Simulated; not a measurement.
Data:

CrRh₃:
```
CELL_PARAMETERS angstrom
      0.00000     3.78836     3.78836
      3.78836     0.00000     3.78836
      3.78836     3.78836     0.00000
ATOMIC_POSITIONS crystal
  Cr 0.00000 0.00000 0.00000
  Rh 0.50000 0.50000 0.00000
  Rh 0.50000 0.00000 0.50000
  Rh 0.50000 0.00000 0.00000
  Cr 0.50000 0.50000 0.50000
  Rh 0.00000 0.00000 0.50000
  Rh 0.00000 0.50000 0.00000
  Rh 0.00000 0.50000 0.50000
```
The run is spin-polarised.

This is the r²SCAN-relaxed structure.

### Question
All from r²SCAN (plane waves, PAW), unless another level is named. Predict the magnetic order.

### Answer
antiferromagnetic.

Space group Pm-3m (Cu3Au type). The workflow started from a Materials Project entry (that database holds measured and hypothetical structures alike); the Crystallography Open Database copy checked does not list it. With Cr and Rh taken as one species the cell has the higher symmetry Fm-3m, so it may be an ordered model of a mixed-site phase. Its standing as an ambient phase is unchecked. Symmetry was held in the r²SCAN relaxation, as lowered by the spin order; its stability against distortions is not shown here. Spin order of the final state: antiferromagnetic, chosen from 4 collinear starts compared on coarse meshes (ties went to the first, and starts can fall back to one state), not a proven ground state. Other orbital occupations within this spin state were not tried. For itinerant 3d metals, meta-GGAs of the SCAN family and hybrids are commonly reported to give too large moments.

Potentials: the later of the program's two PAW sets.
